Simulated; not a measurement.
W$_{2}$C (CdI2 type, space group P-3m1)

```xyz
6
Lattice="6.0177 0.0000 0.0000 -1.5044 2.6057 0.0000 0.0000 0.0000 4.6230" Properties=species:S:1:pos:R:3 pbc="T T T"
C      0.0000     0.0000     0.0000
C      3.0088     0.0000     0.0000
W      0.0000     1.7372     1.1812
W      3.0088     1.7372     1.1812
W      1.5044     0.8686     3.4418
W      4.5132     0.8686     3.4418
```

In each cell atom 4 (W, nearest neighbour C at 2.101 Å; its periodic images, 3.0 Å or more away, move with it) moves by s·(-0.716, 0.413, -0.562) (towards the nearest neighbour), the rest being held.

These are PBEsol-D3(BJ) (plane waves to 420 eV, PAW, scalar-relativistic) values and carry that method's errors. k mesh 7×14×8 (Γ-centred), Fermi-Dirac smearing 0.05 eV. E stands for the smeared free energy. With partly filled bands, energies and forces of such displacements shift with the k mesh and the smearing. Spin-orbit coupling is left out, though W is heavy. W2C is run without spin polarisation. W2C was placed on the CdI2 prototype, with W on the iodine sites and fully ordered carbon. Such a form has been reported, but W2C also occurs with other arrangements of its carbon. W2C was relaxed with its symmetry unable to fall. The zero of ΔE is the undisplaced structure. The last digit holds for this mesh only.

```
s (Å)   ΔE (meV/cell)
------  -------------
-0.210          261.3
-0.168          172.1
-0.126           99.7
-0.084           45.4
-0.042           11.3
0.000             0.0
0.042            15.6
0.084            62.9
0.126           147.3
0.168           276.3
0.210           459.0
```

Problem. What force constant k = d²E/ds² at s = 0 does the table give?

Solution. 15 eV/Å². It is the second difference of the nearest points, corrected with the next pair.

Problem. With k = 15.18 eV/Å² from the forces, is the well harmonic out to s = 0.210 Å?

Solution. ½ks² = 335 meV/cell against the computed 459 meV/cell, so the well is stiffer than harmonic there.

(For displaced atoms, the force is minus the slope of the energy, and its curvature is a force constant, which sets phonon frequencies.)
